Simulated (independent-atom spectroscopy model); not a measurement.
**X-ray reflectivity of NbN / SiC**

Model calculation of the specular X-ray reflectivity by Parratt recursion with Névot-Croce roughness and Henke factors; no beam divergence or background; θ is the grazing angle of incidence, not 2θ. Photon energy 8047.8 eV; layers from the top.

```tsv
layer	density (g/cm³)	thickness (nm)	roughness of its top (nm)
NbN	8.37	15	0.57
SiC	3.21	substrate	0.82
```

```csv
θ (°),log₁₀ R
0.1,-0.01
0.15,-0.02
0.2,-0.03
0.25,-0.04
0.3,-0.06
0.35,-0.11
0.4,-0.25
0.45,-0.77
0.5,-1.81
0.55,-1.37
0.6,-1.43
0.65,-1.86
0.7,-2.63
0.75,-2.46
0.8,-2.22
0.85,-2.30
0.9,-2.65
0.95,-3.23
1,-3.25
1.05,-2.98
1.1,-2.96
1.15,-3.17
1.2,-3.59
1.25,-3.91
1.3,-3.72
1.35,-3.60
1.4,-3.68
1.45,-3.94
1.5,-4.30
1.55,-4.40
1.6,-4.27
1.65,-4.24
1.7,-4.37
1.75,-4.63
1.8,-4.88
1.85,-4.91
1.9,-4.85
1.95,-4.89
2,-5.04
2.05,-5.26
2.1,-5.43
2.15,-5.46
2.2,-5.47
2.25,-5.54
2.3,-5.70
2.35,-5.88
2.4,-6.00
2.45,-6.06
2.5,-6.11
2.55,-6.21
2.6,-6.36
2.65,-6.51
2.7,-6.62
2.75,-6.69
2.8,-6.78
2.85,-6.89
2.9,-7.03
2.95,-7.16
3,-7.27
3.05,-7.37
```

The reflectivity stays below one half from 0.45° on. Away from its ends the grid shows 6 minima deeper than 0.02 in log₁₀ R, and log₁₀ R is -7.4 at 3.05°.
